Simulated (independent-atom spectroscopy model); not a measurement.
## Electron backscattering and penetration of CeCl₃

Material: CeCl₃, density 3.905 g/cm³ (from a DFT-relaxed cell). Simulated by single-scattering Monte Carlo in a thick homogeneous target (6000 tracks per energy, so values carry statistical noise): Dirac partial-wave elastic cross sections of free atoms and continuous slowing down by the Joy-Luo formula, without straggling or secondary electrons. Tracks are followed down to 3 % of the beam energy or 100 eV, whichever is larger.

Input settings:

```yaml
task: "sem"
elements: ["Ce", "Cl"]
counts: [1, 3]
density: 3.905   # g/cm^3
beam_energy: [3, 20, 25]   # keV
tilt: 70   # deg
```

Beam tilt 70° from the normal.

```tsv
beam (keV)	backscatter coefficient	mean exit energy / beam energy	depth holding 99 % of tracks (nm)	median deposition depth (nm)	radius holding 90 % of exits (nm)
3	0.57	0.77	100	22	65
20	0.61	0.83	2100	530	1200
25	0.62	0.83	3000	770	1800
```

Run: 1.2 s of CPU time on 1 thread of Intel(R) Xeon(R) Processor @ 2.60GHz (shared host), peak memory 0.87 GiB.
